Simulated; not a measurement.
Data:

B₂Ir:
```
CELL_PARAMETERS angstrom
     -1.39257     1.39257     3.40930
      1.39257    -1.39257     3.40930
      1.39257     1.39257    -3.40930
ATOMIC_POSITIONS crystal
  Ir 0.00000 0.00000 0.00000
  B  0.31975 0.31975 0.00000
  B  0.68025 0.68025 0.00000
```

This is the PBEsol-relaxed structure.

Q: All from PBEsol in a plane-wave PAW code, unless another level is named. Predict the highest zone-centre frequency.

A: 591 cm⁻¹.

Q: Next, the bulk modulus (Birch–Murnaghan fit)?

A: 322 GPa.

Space group I4/mmm (MoSi2 or CaC2 type). A made-up cell: these elements were put on the sites of a structure type; neither database checked (COD, Materials Project) lists it. Its standing as an ambient phase is unchecked. The PBEsol relaxation kept the symmetry of its start; whether a distortion lowers the energy is not shown. The run is not spin-polarised. As this level gives no gap, phonon frequencies hold no LO–TO term and depend on the k-mesh and smearing (Fermi–Dirac, 0.1 eV here). Scalar-relativistic: spin–orbit coupling is off unless named, which matters more the heavier the elements.

Potentials: the earlier of the program's two PAW sets. The files were generated under PBE; for other functionals the program regenerates the frozen cores, and for LDA and PBEsol the local potential too.
